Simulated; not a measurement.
A starting guess for CsPbBr$_{3}$:

```
CELL_PARAMETERS angstrom
      5.77309     0.00000     0.00000
      0.00000     5.77309     0.00000
      0.00000     0.00000     5.77309
ATOMIC_POSITIONS crystal
  Cs 0.00000 0.00000 0.00000
  Pb 0.50000 0.50000 0.50000
  Br 0.00000 0.50000 0.50000
  Br 0.50000 0.50000 0.00000
  Br 0.50000 0.00000 0.50000
```

Task: What pressure does PBE (plane waves, PAW) find here?

Result: 3.0 GPa.

Task: Cell and atoms are relaxed under the start's symmetry. What changes?

Result: The volume grows by 12.9 % and the energy changes by -41 meV/atom; space group Pm-3m. Structure at the end of this first relaxation, on a coarse k-mesh:
```
CELL_PARAMETERS angstrom
      6.01125     0.00000     0.00000
      0.00000     6.01125     0.00000
      0.00000     0.00000     6.01125
ATOMIC_POSITIONS crystal
  Cs 0.00000 0.00000 0.00000
  Pb 0.50000 0.50000 0.50000
  Br 0.00000 0.50000 0.50000
  Br 0.50000 0.50000 0.00000
  Br 0.50000 0.00000 0.50000
```

This is a known high-temperature phase of the composition, computed here at zero pressure and temperature. The cell was relaxed with PBE under the symmetry of its start; its stability against distortions is not shown here. Spin–orbit coupling is left out wherever it is not named.

Potentials: the later of the program's two PAW sets.
